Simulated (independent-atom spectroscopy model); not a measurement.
**Neutron scattering length density of Sb₂Rh**

Material: Sb₂Rh, density 8.887 g/cm³ (from a cell in the Crystallography Open Database). Computed from tabulated neutron scattering lengths and cross sections; absorption goes as the wavelength, and magnetic scattering is left out. The compound holds a resonant absorber, so the scattering length and the 1/v rule are uncertain.

Wavelength 1.798 Å.

* Scattering length density: 2.63 × 10⁻⁶ Å⁻²
* Critical q: 0.0115 Å⁻¹
* Absorption coefficient: 2.39 cm⁻¹
* Incoherent coefficient: 0.00463 cm⁻¹
* N × coherent cross section (no crystal structure): 0.188 cm⁻¹
* 1/e length, absorption and incoherent: 4.18 mm
* X-ray scattering length density at Cu Kα (rₑNΣf₁, Henke): 64.0 × 10⁻⁶ Å⁻²
